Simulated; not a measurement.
A plane-wave DFT run (scalar-relativistic PAW potentials unless the input names others): input and command.

```yaml
crystal:
  lattice:
    - [5.0288340771, 0.0, 0.0]
    - [-2.5144170385, 4.3550980622, 0.0]
    - [0.0, 0.0, 10.1190191625]
  atoms:
    - { symbol: Cs, position: [0.0, 0.0, 0.2157550091] }
    - { symbol: Cs, position: [0.0, 0.0, 0.7842449909] }
    - { symbol: As, position: [0.3333333333, 0.6666666667, 0.498597914] }
    - { symbol: As, position: [0.6666666667, 0.3333333333, 0.501402086] }
    - { symbol: O, position: [0.017736967, 0.3993530146, 0.6002031606] }
    - { symbol: O, position: [0.3816160476, -0.017736967, 0.6002031606] }
    - { symbol: O, position: [0.3993530146, 0.3816160476, 0.3997968394] }
    - { symbol: O, position: [0.6006469854, 0.6183839524, 0.6002031606] }
    - { symbol: O, position: [0.6183839524, 0.017736967, 0.3997968394] }
    - { symbol: O, position: [-0.017736967, 0.6006469854, 0.3997968394] }
basis:
  ecutwfc: 500
kpoints:
  mp_grid: { grid: [6, 6, 4] }
hamiltonian:
  xc: r2scan
  hubbard: { sites: [{ species: As, l: p, u_eff: -5.0 }] }
scf:
  occupations: { method: gaussian, width: 0.02 }
  max_iter: 60
output:
  forces: true
  eigenvalues: true
  stress: true
```

```bash
dft run input.yaml --threads 2 --pin off --max-ram 3584MiB --backend cpu --events-out ev --progress --plain --runs-dir out
```

Abridged log:
```
Basis set: ecut = 500 eV, 5611 PW (Γ), exchange–correlation on 160×160×300 points (64 copies of the dense FFT grid, shifted against one another)
Bands: 52, of which v1, the nominal top of the filled ones, is band 42 counted from 1 (41 counted from 0)
Symmetry: 6 space group operations
k-points: 30 of 144
SCF iter   1: F=—  HF=-24521.293140 eV  |F-HF|=—  |Δ(HF+E_count)|=         —  Δρ=5.67e-2  dr2=1.00e1  dr2_τ=6.18e-1  ethr=3.10e-3  ⟨swp⟩=8.2  Hψ=7090  notcnv=0  defer=10
SCF iter   2: F=—  HF=-24518.598043 eV  |F-HF|=—  |Δ(HF+E_count)|=    2.70e0  Δρ=3.04e-2  dr2=2.33e0  dr2_τ=8.69e-2  ethr=3.10e-3  ⟨swp⟩=3.1  Hψ=3063  notcnv=0  defer=83
SCF iter   3: F=—  HF=-24518.213956 eV  |F-HF|=—  |Δ(HF+E_count)|=   3.84e-1  Δρ=1.13e-2  dr2=3.81e-1  dr2_τ=3.97e-2  ethr=2.77e-3  ⟨swp⟩=4.4  Hψ=3032  notcnv=0  defer=77
SCF iter   4: F=—  HF=-24518.215215 eV  |F-HF|=—  |Δ(HF+E_count)|=   1.26e-3  Δρ=3.39e-3  dr2=5.78e-2  dr2_τ=1.30e-3  ethr=4.54e-4  ⟨swp⟩=3.1  Hψ=2945  notcnv=0  defer=77
SCF iter   5: F=—  HF=-24518.269547 eV  |F-HF|=—  |Δ(HF+E_count)|=   5.43e-2  Δρ=8.89e-4  dr2=3.67e-3  dr2_τ=6.03e-5  ethr=6.88e-5  ⟨swp⟩=3.7  Hψ=2981  notcnv=0  defer=77
SCF iter   6: F=—  HF=-24518.276108 eV  |F-HF|=—  |Δ(HF+E_count)|=   6.56e-3  Δρ=2.59e-4  dr2=3.73e-4  dr2_τ=1.05e-5  ethr=4.37e-6  ⟨swp⟩=3.4  Hψ=3201  notcnv=0  defer=77
SCF iter   7: F=—  HF=-24518.276926 eV  |F-HF|=—  |Δ(HF+E_count)|=   8.18e-4  Δρ=1.26e-4  dr2=5.23e-5  dr2_τ=1.85e-6  ethr=4.44e-7  ⟨swp⟩=3.0  Hψ=3112  notcnv=0  defer=77
SCF iter   8: F=—  HF=-24518.277115 eV  |F-HF|=—  |Δ(HF+E_count)|=   1.89e-4  Δρ=3.40e-5  dr2=4.36e-6  dr2_τ=1.33e-7  ethr=6.22e-8  ⟨swp⟩=2.5  Hψ=3069  notcnv=0  defer=77
SCF iter   9: F=—  HF=-24518.277129 eV  |F-HF|=—  |Δ(HF+E_count)|=   1.37e-5  Δρ=7.27e-6  dr2=1.75e-7  dr2_τ=5.36e-9  ethr=5.19e-9  ⟨swp⟩=2.0  Hψ=2448  notcnv=0  defer=77
SCF iter  10: F=-24518.277129 eV  HF=-24518.277129 eV  |F-HF|=1.56e-8  |Δ(HF+E_count)|=   3.62e-7  Δρ=1.67e-6  dr2=9.23e-9  dr2_τ=3.95e-10  ethr=1.19e-10  ⟨swp⟩=14.5  Hψ=8189  notcnv=0
SCF 1 converged in 10 iterations: F = -24518.277129 eV  dr2 = 9.23e-9
SCF converged after 10 iterations
Free energy (F): -24518.277129 eV
Harris-Foulkes:  -24518.277129 eV  (|F-HF|=1.56e-8)
Internal energy: -24518.277129 eV  (E = F + TS)
E sigma→0 (E₀):  -24518.277129 eV
Fermi energy:    5.041905 eV
--- Forces (eV/Å), atoms counted from 1 ---
  atom   1  Cs     0.00000000     0.00000000    -0.07513288
  atom   2  Cs     0.00000000     0.00000000     0.07513288
  atom   3  As     0.00000000     0.00000000    -0.59049120
  atom   4  As     0.00000000     0.00000000     0.59049120
  atom   5  O     -1.20256231    -0.85703903     0.76875141
  atom   6  O     -0.14093642     1.46996903     0.76875141
  atom   7  O     -1.34349873     0.61292999    -0.76875141
  atom   8  O      1.34349873    -0.61292999     0.76875141
  atom   9  O      0.14093642    -1.46996903    -0.76875141
  atom  10  O      1.20256231     0.85703903    -0.76875141
--- Stress (GPa, compression-positive) ---
       -1.822389       0.000000       0.000000
        0.000000      -1.822389       0.000000
        0.000000       0.000000       3.798651
  P = ⅓ Tr σ = 0.0513 GPa (0.513 kbar)
Occupation matrices written to <dir>
```

Task: What is wrong with this input?

Result: The fault is an enormous or negative U (hamiltonian.hubbard: not typed → {"sites": [{"species": "As", "l": "p", "u_eff": -5.0}]}, the first being the value of the sound run). Setting it back cures it. The run converged all the same, with an energy at zero smearing 671 meV/atom below the reference's (the Hamiltonian itself differs), pressure 0.05 GPa, largest force 1.665 eV/Å, gap on the mesh 2.73 eV, so convergence alone doesn't show that an input is right. A reference run from the same start on usual settings converged with pressure -0.02 GPa, largest force 1.657 eV/Å, gap on the mesh 2.71 eV.

Time: 23 s on 2 threads of Intel(R) Xeon(R) Platinum 8488C (Sapphire Rapids) (shared host), peak memory 1.5 GiB.